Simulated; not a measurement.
According to PBE in a plane-wave PAW code, FeB in the orthorhombic phase (Cmcm; Fe on 4c, B on 4c) relaxes to a = 2.891 Å, b = 7.522 Å, c = 2.946 Å. Against the elements it lies at -0.38 eV/atom, with no fitted shifts.

Electronic character: metallic (no gap). The magnetic state found is ferromagnetic. The net moment is 0.70 μB per atom.

The first step of the workflow began from a Materials Project structure, measured or hypothetical; the Crystallography Open Database copy checked does not list it. COD files the formula under space group No. 62. Whether it is the stable phase at ambient conditions was not checked. Symmetry was held in the PBE relaxation; whether a distortion lowers the energy is not shown. The final state is ferromagnetic, chosen from 5 collinear starts compared on coarse meshes (ties went to the first, and starts can fall back to one state), not a proven ground state. The references are the lowest solids computed at this level, not always the standard phases.

Potentials: the later of the program's two PAW sets.
